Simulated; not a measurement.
Nb$_{2}$OSe$_{2}$:
```xyz
5
Lattice="4.1336 0.0000 0.0000 0.0000 4.1336 0.0000 0.0000 0.0000 33.0000" Properties=species:S:1:pos:R:3 pbc="T T F"
O      0.0000     0.0000    16.5000
Nb     2.0668     0.0000    16.5000
Nb     0.0000     2.0668    16.5000
Se     2.0668     2.0668    18.2996
Se     2.0668     2.0668    14.7004
```
Free-standing layer in the xy plane with vacuum along z and no interaction between images.

Relaxed with PBE.

### Question
All from PBE (plane waves, PAW), unless another level is named. Give the dynamical stability at Γ.

### Answer
unstable, down to 108i cm⁻¹.

### Question
Predict the highest zone-centre frequency.

### Answer
557 cm^-1.

Space group P4/mmm (V2Se2O-type). The layer was typed in or built on a layer type; whether it exists free-standing was not checked. The PBE relaxation kept the symmetry of its start. The workflow began spin-polarised and lost its moments. As this level gives no gap, phonon frequencies hold no LO–TO term and depend on the k-mesh and smearing (Fermi–Dirac, 0.1 eV here).

Potentials: the later of the program's two PAW sets.
